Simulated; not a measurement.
Problem. AlRu (CsCl type, Pm-3m) is relaxed with DFT-PBE with PAW potentials. What lattice parameters of the conventional cell result?

Solution. a = 3.004 Å.

Symmetry was held in the PBE relaxation. No spin polarisation was allowed.

Potentials: the later of the program's two PAW sets.
